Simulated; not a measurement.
Si:
```
Si
1.0
    3.82521     0.00000     0.00000
   -1.91261     3.31273     0.00000
    0.00000     0.00000     6.32354
Si
4
Cartesian
  0.00000   2.20849   0.39827
  1.91261   1.10424   5.92527
  1.91261   1.10424   3.56004
  0.00000   2.20849   2.76350
```

Relaxed with PBEsol.

List the phonon frequencies at the special points (DFPT on a 3×3×2 q-mesh, Fourier-interpolated; PBEsol in a plane-wave PAW code).

In cm⁻¹.

```tsv
q	frequencies
Γ	0 0 0 94 94 369 411 489 489 503 503 504
M	91 119 161 185 304 344 398 416 456 457 477 485
K	184 184 187 204 301 301 377 377 461 464 464 486
A	85 85 85 85 232 232 476 476 493 493 493 493
L	116 116 129 129 362 362 409 409 461 461 467 467
H	128 128 202 202 355 355 378 378 459 459 467 467
```

Space group P6_3/mmc. The workflow started from a Materials Project entry (that database holds measured and hypothetical structures alike); the Crystallography Open Database copy checked does not list it. It is not the phase usual at ambient conditions (space group No. 227). The cell was relaxed with PBEsol under the symmetry of its start; whether a distortion lowers the energy is not shown.

Potentials: the earlier of the program's two PAW sets. The files were generated under PBE; for other functionals the program regenerates the frozen cores, and for LDA and PBEsol the local potential too.
